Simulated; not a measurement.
## Phonon spectrum of Mg3CdTe4

Theory: DFT PBE, scalar-relativistic, plane waves, PAW. Plane waves to 420 eV; Γ-centred k mesh 6×6×2; fixed occupations. No spin polarisation. Phonons by linear response, acoustic sum rule imposed.

Relaxed structure:
```xyz
8
Lattice="4.6281 0.0000 0.0000 0.0000 4.6281 0.0000 0.0000 0.0000 13.0369" Properties=species:S:1:pos:R:3 pbc="T T T"
Mg    2.3140    2.3140    3.2878
Mg    0.0000    0.0000    6.5184
Mg    2.3140    2.3140    9.7491
Cd    0.0000    0.0000    0.0000
Te    2.3140    0.0000    4.9029
Te    0.0000    2.3140    8.1339
Te    2.3140    0.0000   11.3541
Te    0.0000    2.3140    1.6828
```

The cell was found from a structure generator's guess, not taken from experiment. Spin–orbit coupling is left out, which matters for heavy elements.

Force constants from linear response on a 2×2×1 q mesh.

**Question.** Is the structure dynamically stable on this mesh?

**Answer.** Yes, on this mesh: no mode is imaginary. Between the mesh points the interpolation dips to 11i cm⁻¹.

**Question.** Give the frequencies (cm⁻¹; i marks imaginary ones) at the irreducible q points, in fractions of the reciprocal vectors, the Γ row without the LO field.

**Answer.**
| q | star | frequencies |
| --- | --- | --- |
| 0.000 0.000 0.000 | 1 | 0 0 0 36 36 45 45 52 52 73 83 117 131 131 141 217 217 223 223 230 230 238 271 271 |
| 0.000 -0.500 0.000 | 2 | 31 34 38 39 43 44 60 64 95 98 112 114 131 133 140 222 223 223 223 230 234 243 255 257 |
| -0.500 -0.500 0.000 | 1 | 38 48 48 56 63 67 67 68 110 110 117 118 129 129 140 214 215 216 218 218 237 237 264 264 |

Time and hardware: the PBE phonon run behind this took 19 min on 4 threads of Arm Neoverse V2, with a peak memory of 3.3 GiB. The command was `dft run input.yaml --threads 4 --pin off --max-ram 8192MiB --backend cpu --events-out ev --progress --plain --runs-dir out`. The host was shared, and the program was a development build.
